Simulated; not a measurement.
A starting guess for Sn$_{2}$Pt:

```yaml
crystal:
  lattice:
    - [0.00000, 4.18898, 4.18898]
    - [4.18898, 0.00000, 4.18898]
    - [4.18898, 4.18898, 0.00000]
  atoms:
    - { symbol: Sn, position: [0.62500, 0.62500, 0.62500] }
    - { symbol: Sn, position: [0.12500, 0.62500, 0.62500] }
    - { symbol: Sn, position: [0.62500, 0.12500, 0.62500] }
    - { symbol: Sn, position: [0.62500, 0.62500, 0.12500] }
    - { symbol: Pt, position: [0.25000, 0.25000, 0.25000] }
    - { symbol: Pt, position: [0.00000, 0.00000, 0.00000] }
```

Problem. What pressure does DFT-PBE with PAW potentials find here?

Solution. -0.4 GPa.

Problem. Cell and atoms are relaxed under the start's symmetry. What changes?

Solution. The volume shrinks by 0.6 % and the energy changes by 0 meV/atom; space group Fd-3m. Structure at the end of this first relaxation, on a coarse k-mesh:
```yaml
crystal:
  lattice:
    - [0.00000, 4.18020, 4.18020]
    - [4.18020, 0.00000, 4.18020]
    - [4.18020, 4.18020, 0.00000]
  atoms:
    - { symbol: Sn, position: [0.62500, 0.62500, 0.62500] }
    - { symbol: Sn, position: [0.12500, 0.62500, 0.62500] }
    - { symbol: Sn, position: [0.62500, 0.12500, 0.62500] }
    - { symbol: Sn, position: [0.62500, 0.62500, 0.12500] }
    - { symbol: Pt, position: [0.25000, 0.25000, 0.25000] }
    - { symbol: Pt, position: [0.00000, 0.00000, 0.00000] }
```

The cell is a constructed one: a structure type filled with these elements; neither database checked (COD, Materials Project) lists it. COD files the formula under space group No. 225, so this cell is another polymorph or a model. Its standing as an ambient phase is unchecked. Symmetry was held in the PBE relaxation; its stability against distortions is not shown here. The run is not spin-polarised. Spin–orbit coupling is left out wherever it is not named.

Potentials: the earlier of the program's two PAW sets.
